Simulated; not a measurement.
LiF (rock salt, Fm-3m) under volume change, LDA in a plane-wave PAW code, scaled uniformly.

```
V (Å³/atom)  E − E(relaxed) (meV/atom)  P (GPa)  gap on the k-mesh (eV)
-----------  -------------------------  -------  ----------------------
6.794                             19.4    10.01                   10.71
7.018                              8.1     6.13                   10.35
7.242                              1.9     2.82                   10.01
7.466                              0.0    -0.01                    9.70
7.690                              1.8    -2.42                    9.41
7.914                              6.5    -4.47                    9.13
8.138                             14.1    -6.23                    8.88
```

Question: What does a third-order Birch–Murnaghan fit give for V₀, B₀ and B′?

Answer: V₀ = 7.47 Å³/atom, B₀ = 86.8 GPa, B′ = 4.3.

Question: How does the gap respond to pressure near equilibrium?

Answer: dE_g/d ln V ≈ -10.1 eV, so dE_g/dP = −(dE_g/d ln V)/B₀ ≈ 120 meV/GPa (for the gap sampled on this mesh).

The LDA relaxation kept the symmetry of its start; phonons on a q-mesh show no instability.

Potentials: the later of the program's two PAW sets.
